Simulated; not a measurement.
Starting cell, YHSe (space group P-6m2):

```xyz
6
Lattice="7.5275 0.0000 0.0000 -1.8819 3.2595 0.0000 3.7637 0.0000 3.8146" Properties=species:S:1:pos:R:3 pbc="T T T"
Y      0.0000     0.0000     0.0000
Y      3.7637     0.0000     0.0000
H      0.0000     2.1730     0.0000
H      3.7637     2.1730     0.0000
Se     1.8819     1.0865     1.9073
Se     5.6456     1.0865     1.9073
```

The atoms are displaced by Q × the pattern below (from a DFPT mode at L = (0.5, 0.0, 0.5), largest move 1; Q in Å), at fixed cell. (q is in reciprocal vectors of the primitive cell; the cell shown is doubled to hold the pattern.)

| atom | x | y | z |
|---|---|---|---|
| Se5 | -0.500 | 0.866 | 0.000 |
| Se6 | 0.500 | -0.866 | 0.000 |

Atoms not listed stay in place.

These are LDA (plane waves to 420 eV, PAW, scalar-relativistic) values and carry that method's errors. k mesh 10×10×10 (Γ-centred), Fermi-Dirac smearing 0.05 eV. E stands for the smeared free energy. Stress and pressure are positive under compression. This structure of YHSe comes from the Materials Project and wasn't matched to a measured cell, so whether it has been observed is unchecked. YHSe is run without spin polarisation. YHSe was relaxed with its symmetry unable to fall. ΔE is measured from the undisplaced structure.

```csv
Q (Å),ΔE (meV/cell),−dE/dQ from forces (eV/Å),P (GPa)
-0.180,235.1,2.601,0.90
-0.150,163.5,2.173,0.63
-0.120,104.7,1.742,0.40
-0.090,59.0,1.309,0.23
-0.060,26.2,0.874,0.10
-0.030,6.6,0.437,0.02
0.000,0.0,0.000,0.00
0.030,6.6,-0.437,0.02
0.060,26.2,-0.874,0.10
0.090,59.0,-1.309,0.23
0.120,104.7,-1.742,0.40
0.150,163.5,-2.173,0.63
0.180,235.1,-2.601,0.90
```

Derived quantities:

```
Quantity                                                                                                             Result
-----------------------------------------------------------  --------------------------------------------------------------
Energy at Q = 0.180 Å                                                                                        235.1 meV/cell
Space group of the distorted cell                                                         Ima2 (No. 46), lowered from P-6m2
Symmetry of the curve                                                                         even: the same for both signs
Shape of the curve                                           a single well with its minimum at or next to zero displacement
Harmonic wavenumber from the curvature (finite differences)                                                        158 cm⁻¹
```

The 13 points together took very roughly 9 core-minutes.

(For displaced atoms, the force is minus the slope of the energy, and its curvature is a force constant, which sets phonon frequencies.)
